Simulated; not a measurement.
**Data sheet: Hf₆O (DFT)**

Hf6O:
```
CELL_PARAMETERS angstrom
      5.49902     0.00000     0.00000
     -2.74951     4.76229     0.00000
      0.00000     0.00000     5.06426
ATOMIC_POSITIONS crystal
  Hf 0.00000 0.33335 0.25624
  Hf 0.33335 0.33335 0.74376
  Hf 0.66665 0.66665 0.25624
  Hf 0.00000 0.66665 0.74376
  Hf 0.33335 0.00000 0.25624
  Hf 0.66665 0.00000 0.74376
  O  0.00000 0.00000 0.00000
```

Space group P-31m (No. 162); conventional cell a = 5.4990 Å, b = 5.4990 Å, c = 5.0643 Å, α = 90.00°, β = 90.00°, γ = 120.00°.

Method: plane-wave PAW PBEsol. The cell and atoms are relaxed at this level. Other levels are named where they apply.

### Cell and energy

Volume per atom: 18.95 Å³
Density: 13.61 g/cm³
Formation energy from the elements (no fitted shifts): -0.81 eV/atom

### Electronic structure

* **Electronic character**: metallic (no gap)
* **Density of states at the Fermi level**: 0.47 states/eV per atom (mean over ±0.08 eV)

### Mechanics

* **Bulk modulus (Birch–Murnaghan fit)**: 136 GPa
* **Pressure derivative B′**: 3.5

The start of the workflow was typed in or built on a structure type; neither database checked (COD, Materials Project) lists it. Whether it is the stable phase at ambient conditions was not checked. Symmetry was held in the PBEsol relaxation; its stability against distortions is not shown here. No spin polarisation was allowed. The references are the lowest solids computed at this level, not always the standard phases (solids in place of the gases). Spin–orbit coupling is left out wherever it is not named.

Potentials: the earlier of the program's two PAW sets. The files were generated under PBE; for other functionals the program regenerates the frozen cores, and for LDA and PBEsol the local potential too.
